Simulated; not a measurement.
## Calculated with an electronic-structure code: O, relaxation

input.yaml:

```yaml
crystal:
  lattice:
    - [-1.12875144, 1.15188639, 3.57829928]
    - [2.43388818, 0.01897504, 2.43800328]
    - [0.03241781, 2.37652088, -0.01344377]
  atoms:
    - { symbol: O, position: [0.040495, 0.040002, 0.97519] }
    - { symbol: O, position: [0.012073, 0.546946, 0.523669] }
    - { symbol: O, position: [0.519818, 0.239365, 0.761352] }
    - { symbol: O, position: [0.529487, 0.680967, 0.235178] }
kpoints:
  mp_grid: { grid: [5, 6, 8], shift: [0.0, 0.5, 0.5] }
magnetization:
  spin_polarized: false
scf:
  occupations: { method: fermi_dirac }
  lower_state_search: "off"
hamiltonian:
  pseudopotentials: { kind: paw }
  xc: r2scan
basis:
  ecutwfc: 500
  fft_grid_basis: typed
relax:
  max_steps: 80
  f_tol: 0.03
output:
  forces: true
  stress: true
  eigenvalues: true
  bader: true
  populations: true
  elf: true
  write_potential: true
  volumetric_format: npy
  dos:
    e_range: [-12, 8]
    de: 0.05
    projected: { site_lists: { O: [O] } }
  write_density: true
checkpoint:
  read: saved_state
```

Launch command:

```bash
dft run input.yaml --threads 2 --pin off --max-ram 3584MiB --backend cpu --events-out ev --progress --plain --runs-dir out
```

Origin of the cell: a known structure type with other elements, at an estimated volume, so it need not be a known compound.

The smearing width isn't typed, so it takes its default of 0.1 eV.

The saved state is a converged single point of the same cell.

Steps:

```csv
step,ΔF (meV/atom),max force component (eV/Å),SCF iterations,step was
1,0.0,1.052,9,accepted
2,-52.4,0.860,9,accepted
3,-239.8,3.117,10,accepted
4,-829.6,3.616,10,accepted
5,-1284.9,7.110,7,accepted
6,-1692.1,8.300,7,accepted
7,-1754.5,3.942,7,accepted
8,-1881.2,1.909,7,accepted
9,-1945.0,1.454,9,accepted
10,-1999.1,3.420,9,accepted
11,-1939.5,7.745,10,rejected
12,-2096.0,1.278,9,accepted
13,-2125.8,0.442,8,accepted
14,-2128.7,0.297,7,accepted
15,-2125.7,0.797,8,rejected
16,-2132.7,0.062,9,accepted
17,-2133.0,0.016,8,accepted
```

Step 1, with forces in eV/Å:

```xyz
4
Lattice="-1.129 1.152 3.578 2.434 0.019 2.438 0.032 2.377 -0.013" Properties=species:S:1:pos:R:3:forces:R:3 pbc="T T T" step=1
O     0.083    2.365    0.229   -0.735   -0.553   -0.224
O     1.335    1.269    1.370   -0.423    0.579   -0.880
O     0.021    2.413    2.433    1.052    0.312    1.003
O     1.067    1.182    3.552    0.106   -0.338    0.102
```

Step 2, with forces in eV/Å:

```xyz
4
Lattice="-1.129 1.152 3.578 2.434 0.019 2.438 0.032 2.377 -0.013" Properties=species:S:1:pos:R:3:forces:R:3 pbc="T T T" step=2
O     0.039    2.344    0.203   -0.408   -0.703   -0.081
O     1.302    1.288    1.323   -0.381    0.743   -0.668
O     0.072    2.423    2.481    0.855    0.501    0.860
O     1.093    1.173    3.577   -0.067   -0.541   -0.111
```

Step 3, with forces in eV/Å:

```xyz
4
Lattice="-1.129 1.152 3.578 2.434 0.019 2.438 0.032 2.377 -0.013" Properties=species:S:1:pos:R:3:forces:R:3 pbc="T T T" step=3
O    -0.033    2.236    0.164    1.085   -2.056    0.524
O     1.219    1.393    1.217   -0.555    2.134   -0.496
O     0.200    2.498    2.607    0.632    3.040    0.724
O     1.119    1.101    3.596   -1.163   -3.117   -0.752
```

Step 4, with forces in eV/Å:

```xyz
4
Lattice="-1.129 1.152 3.578 2.434 0.019 2.438 0.032 2.377 -0.013" Properties=species:S:1:pos:R:3:forces:R:3 pbc="T T T" step=4
O    -0.017    2.096    0.166    3.616   -2.189    0.956
O     1.154    1.524    1.149   -1.435    2.371   -1.042
O     0.272    2.664    2.680    0.784    3.426    0.721
O     1.096    0.944    3.589   -2.966   -3.608   -0.635
```

Step 5, with forces in eV/Å:

```xyz
4
Lattice="-1.129 1.152 3.578 2.434 0.019 2.438 0.032 2.377 -0.013" Properties=species:S:1:pos:R:3:forces:R:3 pbc="T T T" step=5
O     0.127    1.965    0.184   -0.601   -2.726    4.778
O     1.057    1.647    1.060   -6.038    2.279    3.142
O     0.317    2.833    2.737    2.087    1.762   -7.110
O     1.004    0.783    3.604    4.552   -1.314   -0.810
```

Step 6, with forces in eV/Å:

```xyz
4
Lattice="-1.129 1.152 3.578 2.434 0.019 2.438 0.032 2.377 -0.013" Properties=species:S:1:pos:R:3:forces:R:3 pbc="T T T" step=6
O     0.162    1.841    0.286   -8.300   -0.316   -7.552
O     0.896    1.753    1.087    6.567   -0.065    7.400
O     0.404    2.966    2.646   -3.774    0.593   -3.791
O     1.044    0.667    3.565    5.507   -0.212    3.942
```

Step 7, with forces in eV/Å:

```xyz
4
Lattice="-1.129 1.152 3.578 2.434 0.019 2.438 0.032 2.377 -0.013" Properties=species:S:1:pos:R:3:forces:R:3 pbc="T T T" step=7
O     0.184    1.757    0.181    0.922    0.322    2.298
O     0.837    1.811    1.210   -0.134   -0.535   -2.549
O     0.271    3.054    2.715    3.153   -0.492    0.870
O     1.213    0.606    3.478   -3.942    0.705   -0.619
```

Step 8, with forces in eV/Å:

```xyz
4
Lattice="-1.129 1.152 3.578 2.434 0.019 2.438 0.032 2.377 -0.013" Properties=species:S:1:pos:R:3:forces:R:3 pbc="T T T" step=8
O     0.089    1.771    0.171    0.396    0.079   -1.909
O     0.815    1.786    1.083    0.662   -0.170    0.878
O     0.467    3.025    2.689   -0.608    0.036   -0.422
O     1.135    0.646    3.642   -0.450    0.055    1.453
```

Step 9, with forces in eV/Å:

```xyz
4
Lattice="-1.129 1.152 3.578 2.434 0.019 2.438 0.032 2.377 -0.013" Properties=species:S:1:pos:R:3:forces:R:3 pbc="T T T" step=9
O     0.079    1.759    0.079    0.566    0.055   -1.450
O     0.752    1.770    1.040   -0.902    0.021    0.030
O     0.569    3.036    2.702    0.472   -0.096    1.454
O     1.106    0.663    3.763   -0.137    0.020   -0.034
```

Step 10, with forces in eV/Å:

```xyz
4
Lattice="-1.129 1.152 3.578 2.434 0.019 2.438 0.032 2.377 -0.013" Properties=species:S:1:pos:R:3:forces:R:3 pbc="T T T" step=10
O     0.038    1.698   -0.065    1.362    0.995   -1.748
O     0.632    1.813    0.929   -2.406   -0.898    3.420
O     0.737    3.075    2.804    0.043   -0.739   -2.097
O     1.098    0.641    3.916    1.001    0.642    0.426
```

Step 12, with forces in eV/Å:

```xyz
4
Lattice="-1.129 1.152 3.578 2.434 0.019 2.438 0.032 2.377 -0.013" Properties=species:S:1:pos:R:3:forces:R:3 pbc="T T T" step=12
O     0.052    1.738   -0.095    0.951    0.397   -1.049
O     0.544    1.790    0.964   -1.191   -0.331    1.278
O     0.779    3.044    2.798   -0.091   -0.308   -0.593
O     1.132    0.657    3.917    0.331    0.243    0.363
```

Step 13, with forces in eV/Å:

```xyz
4
Lattice="-1.129 1.152 3.578 2.434 0.019 2.438 0.032 2.377 -0.013" Properties=species:S:1:pos:R:3:forces:R:3 pbc="T T T" step=13
O     0.089    1.760   -0.125   -0.442   -0.008   -0.080
O     0.450    1.773    0.991    0.044    0.062    0.099
O     0.815    3.027    2.795    0.103   -0.005   -0.074
O     1.152    0.669    3.922    0.295   -0.049    0.055
```

Step 14, with forces in eV/Å:

```xyz
4
Lattice="-1.129 1.152 3.578 2.434 0.019 2.438 0.032 2.377 -0.013" Properties=species:S:1:pos:R:3:forces:R:3 pbc="T T T" step=14
O     0.073    1.761   -0.122   -0.297    0.015   -0.013
O     0.432    1.774    0.996   -0.009    0.066   -0.021
O     0.834    3.026    2.790    0.127   -0.017    0.042
O     1.167    0.667    3.919    0.179   -0.065   -0.009
```

Step 16, with forces in eV/Å:

```xyz
4
Lattice="-1.129 1.152 3.578 2.434 0.019 2.438 0.032 2.377 -0.013" Properties=species:S:1:pos:R:3:forces:R:3 pbc="T T T" step=16
O     0.033    1.766   -0.113   -0.036    0.031   -0.058
O     0.388    1.779    1.006   -0.048    0.038   -0.001
O     0.882    3.023    2.778    0.023   -0.029    0.043
O     1.202    0.660    3.913    0.062   -0.040    0.016
```

Step 17, with forces in eV/Å:

```xyz
4
Lattice="-1.129 1.152 3.578 2.434 0.019 2.438 0.032 2.377 -0.013" Properties=species:S:1:pos:R:3:forces:R:3 pbc="T T T" step=17
O     0.025    1.771   -0.113    0.007    0.007    0.016
O     0.378    1.783    1.008    0.006    0.011   -0.009
O     0.891    3.019    2.777   -0.010   -0.008    0.005
O     1.211    0.655    3.912   -0.003   -0.010   -0.012
```

```
Free energy lowered by  : 2133.0 meV/atom
Final pressure          : 68.11 GPa
Relaxation steps listed : 17
Gap on the mesh         : none (metal)
```

Caveats: no spin, though holes on the anions or broken bonds may carry moments; the SCF threshold is looser than advised for a stress; the k mesh is coarse if the cell is a metal.

The run took 94 s on 2 threads of AMD EPYC 9R45 (Zen 5), on a shared host, peak memory 0.5 GiB, from a saved density.
